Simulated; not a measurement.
AgI (wurtzite, space group No. 186) at seven volumes, plane-wave PAW r²SCAN, shape and atoms relaxed at each. One row is withheld.

```tsv
V (Å³/atom)	P (GPa)	gap on the k-mesh (eV)
32.374	?	?
33.441	2.11	1.87
34.508	0.96	1.86
35.576	0.00	1.86
36.643	-0.79	1.86
37.710	-1.45	1.86
38.777	-1.99	1.86
```

Q: Fit the shown pressures and predict the withheld one.

A: P = (3/2)B₀(x^(7/2) − x^(5/2))[1 + (3/4)(B′ − 4)(x − 1)] with x = (V₀/V)^(2/3). Least squares on the six rows gives V₀ = 35.578 Å³/atom, B₀ = 29.0 GPa, B′ = 5.24. At V = 32.374, x = 1.0649 and P = 3.51 GPa. The run itself gave 3.51 GPa.

Q: Can the gap be fitted in the same way?

A: Not usefully. Over the six rows it changes by no more than the last printed digit, so a fitted slope or curvature would mostly reflect rounding. The best guess is that the gap stays nearly constant. The run gave 1.87 eV.

Space group P6_3mc (wurtzite). The cell was relaxed with r²SCAN under the symmetry of its start; of distortions, only those at the zone centre were tested. No spin polarisation was allowed. Spin–orbit coupling is left out wherever it is not named.

Potentials: the later of the program's two PAW sets.
